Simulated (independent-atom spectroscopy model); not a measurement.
# Ba₂LuSbO₆: calculated X-ray and electron spectroscopy data

Density 7.408 g/cm³ (from a DFT-relaxed cell); formula mass 667 g/mol; mass fractions Ba 41.2 %, Lu 26.2 %, Sb 18.2 %, O 14.4 %.

**X-ray optical constants.** With n = 1 − δ + iβ, δ and β are computed by summing Henke factors over the formula unit; they are rough near edges. The attenuation length counts photoabsorption alone, and no critical angle is given where β exceeds 0.3 δ.

| hν (eV) | δ | β | attenuation length (μm) | critical angle (°) |
| --- | --- | --- | --- | --- |
| 392.4 | 3.677e-03 | 1.414e-03 | 0.178 | – |
| 676.8 | 1.480e-03 | 8.178e-04 | 0.178 | – |
| 1350 | 5.527e-04 | 2.113e-04 | 0.346 | – |
| 2293.2 | 2.181e-04 | 5.945e-05 | 0.724 | 1.20 |
| 6403.8 | 3.004e-05 | 4.648e-06 | 3.32 | 0.444 |
| 8047.8 | 1.947e-05 | 2.060e-06 | 5.95 | 0.357 |
| 12398.4 | 8.380e-06 | 6.653e-07 | 12.0 | 0.235 |
| 26600 | 1.812e-06 | 3.927e-08 | 94.5 | 0.109 |

The total electron density is 1.88 per Å³.

**Photoelectron survey.** Simulated without chemical shifts from Dirac-Slater cross sections, dipole angular factors and TPP-2M paths; analyser transmission is flat. The TPP-2M gap parameter is set to 0, which shortens the paths if the solid is an insulator. At this photon energy non-dipole terms are ignored and TPP-2M is extrapolated. Listed are full shells bound by more than 14 eV, with kinetic energy above 150 eV and area above 1 % of the strongest (a doublet is listed only if both partners pass the cuts on binding and kinetic energy, and then whole if its stronger partner passes 1 %); Auger lines and the 2s levels of N, O and F are left out, and shallow levels are bands in real solids.

Conditions: photon energy 2984.3 eV, 60° between source and analyser.

| binding energy (eV) | assignment | relative intensity |
| --- | --- | --- |
| 14.8 | Ba 5p3/2 | 3.3 |
| 17.0 | Ba 5p1/2 | 1.8 |
| 26.7 | Lu 5p3/2 | 3.1 |
| 30.3 | Ba 5s | 2.0 |
| 32.1 | Sb 4d5/2 | 4.0 |
| 33.3 | Sb 4d3/2 | 2.9 |
| 33.6 | Lu 5p1/2 | 1.6 |
| 57.3 | Lu 5s | 1.7 |
| 89.9 | Ba 4d5/2 | 16.5 |
| 92.6 | Ba 4d3/2 | 11.7 |
| 95.6 | Sb 4p | 11.4 |
| 153.2 | Sb 4s | 3.9 |
| 178.6 | Ba 4p3/2 | 22.0 |
| 192.0 | Ba 4p1/2 | 11.5 |
| 196.3 | Lu 4d5/2 | 26.4 |
| 206.1 | Lu 4d3/2 | 19.0 |
| 253.5 | Ba 4s | 10.4 |
| 359.2 | Lu 4p3/2 | 21.5 |
| 412.4 | Lu 4p1/2 | 10.5 |
| 506.8 | Lu 4s | 8.5 |
| 528.2 | Sb 3d5/2 | 26.8 |
| 532.0 | O 1s | 35.1 |
| 537.5 | Sb 3d3/2 | 18.9 |
| 766.4 | Sb 3p3/2 | 33.4 |
| 780.5 | Ba 3d5/2 | 84.1 |
| 795.7 | Ba 3d3/2 | 59.2 |
| 812.7 | Sb 3p1/2 | 17.2 |
| 940.0 | Sb 3s | 13.7 |
| 1063.0 | Ba 3p3/2 | 79.1 |
| 1137.0 | Ba 3p1/2 | 39.5 |
| 1293.0 | Ba 3s | 28.9 |
| 1589.0 | Lu 3d5/2 | 100.0 |
| 1639.0 | Lu 3d3/2 | 69.1 |
| 2024.0 | Lu 3p3/2 | 41.3 |
| 2264.0 | Lu 3p1/2 | 15.0 |
| 2491.0 | Lu 3s | 8.2 |

**X-ray fluorescence.** Simulated primary fluorescence of a thick homogeneous sample (Sherman equation, xraylib cascade cross sections); no secondary enhancement or detector response. Only a fixed set of main lines is modelled (Kα, Kβ; from Sc Lℓ, Lη, Lα, Lβ1-4,6,15, Lγ1-3; from Gd Mα and Mβ, which are rough), and Siegbahn partners within 80 eV are merged at their weighted mean. Lines under 1 keV or 0.3 % are left out.

Conditions: 17.479 keV photons, incidence 90°, take-off 30° from the surface.

```tsv
energy (keV)	assignment	relative intensity	depth (μm)
1.582	Lu Mα1,2	1.8	0.25
1.633	Lu Mβ	0.48	0.22
3.604	Sb Lα1,2	4.2	1.1
3.844	Sb Lβ1	2.6	1.2
3.915	Sb Lβ3,4	1.9	1.3
3.954	Ba Lℓ	0.72	1.3
4.101	Sb Lβ2,15	0.73	1.5
4.331	Ba Lη	0.30	1.3
4.349	Sb Lγ1	0.36	1.3
4.465	Ba Lα1,2	18.1	1.3
4.600	Sb Lγ2,3	0.42	1.4
4.827	Ba Lβ1	12.1	1.5
4.897	Ba Lβ3,4	7.3	1.5
5.157	Ba Lβ2,15	3.8	1.7
5.531	Ba Lγ1	1.9	1.4
5.804	Ba Lγ2,3	1.5	1.4
6.753	Lu Lℓ	3.3	1.8
7.650	Lu Lα1,2	100.0	2.4
7.857	Lu Lη	1.8	2.6
8.607	Lu Lβ4	14.7	3.2
8.709	Lu Lβ1	85.3	3.3
8.738	Lu Lβ6	1.4	3.3
8.847	Lu Lβ3	20.5	3.4
9.048	Lu Lβ2,15	25.4	3.6
10.144	Lu Lγ1	17.5	3.8
10.490	Lu Lγ2,3	9.6	3.7
```

The depth is the 1/e sampling depth of each line in this geometry.

**Electron-excited X-ray lines.** Simulated for a thin foil from relativistic binary-encounter-Bethe cross sections with tabulated yields, Coster-Kronig feeding and branching; no absorption or detector response. Only a fixed set of main lines is modelled (Kα, Kβ; from Sc Lℓ, Lη, Lα, Lβ1-4,6,15, Lγ1-3; from Gd Mα and Mβ, which are rough), and Siegbahn partners within 80 eV are merged at their weighted mean. Lines under 0.5 % are left out.

Conditions: 200 keV beam, spectrum up to 20 keV.

```tsv
energy (keV)	assignment	relative intensity
0.525	O Kα1,2	100.0
1.582	Lu Mα1,2	56.1
1.633	Lu Mβ	15.6
3.188	Sb Lℓ	1.3
3.604	Sb Lα1,2	34.6
3.844	Sb Lβ1	15.1
3.915	Sb Lβ3,4	5.8
3.954	Ba Lℓ	2.3
4.101	Sb Lβ2,15	4.4
4.331	Ba Lη	0.74
4.349	Sb Lγ1	1.9
4.465	Ba Lα1,2	60.0
4.600	Sb Lγ2,3	1.2
4.827	Ba Lβ1	26.7
4.897	Ba Lβ3,4	10.5
4.994	Ba Lβ6	0.52
5.157	Ba Lβ2,15	9.5
5.531	Ba Lγ1	4.3
5.804	Ba Lγ2,3	2.4
6.753	Lu Lℓ	1.4
7.650	Lu Lα1,2	31.3
8.607	Lu Lβ4	2.6
8.709	Lu Lβ1	13.5
8.847	Lu Lβ3	3.4
9.048	Lu Lβ2,15	5.4
10.144	Lu Lγ1	2.4
10.490	Lu Lγ2,3	1.5
```
